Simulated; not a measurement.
## Property card for Na3Bi

Na3Bi:
Space group P6₃/mmc (No. 194); a = b = 5.4771 Å, c = 9.7451 Å, α = β = 90.00°, γ = 120.00°

```tsv
atom	site	symmetry	x	y	z
Na	4f	3m.	0.6667	0.3333	0.0826
Na	2b	-6m2	0.0000	0.0000	0.2500
Bi	2c	-6m2	0.3333	0.6667	0.2500
```

Space group P6_3/mmc (No. 194); conventional cell a = b = 5.477 Å, c = 9.745 Å, α = β = 90.00°, γ = 120.00°.

Method: the unnamed program at the PBE level (PAW). Geometry: relaxed at this level of theory. Other levels are named where they apply.

### Cell and energy

- Volume per atom: 31.65 Å³
- Density: 3.65 g/cm³
- Formation energy from the elements (no fitted shifts): -0.39 eV/atom

### Electronic structure

Electronic character: no gap, with almost no states at the Fermi level (zero-gap or semimetallic)
Density of states at the Fermi level: 0.00 states/eV per atom (mean over ±0.08 eV)

The first step of the workflow began from a Materials Project structure, measured or hypothetical; the Crystallography Open Database files this formula in space group No. 194, but the cells were not matched. Whether it is the stable phase at ambient conditions was not checked. Symmetry was held in the PBE relaxation; whether a distortion lowers the energy is not shown. Axis ratios of metals converge slowly with the k-mesh, so a and c are less sure than the volume. The references are the lowest solids computed at this level, not always the standard phases. Scalar-relativistic: spin–orbit coupling is off unless named, which matters more the heavier the elements.

Potentials: the later of the program's two PAW sets.
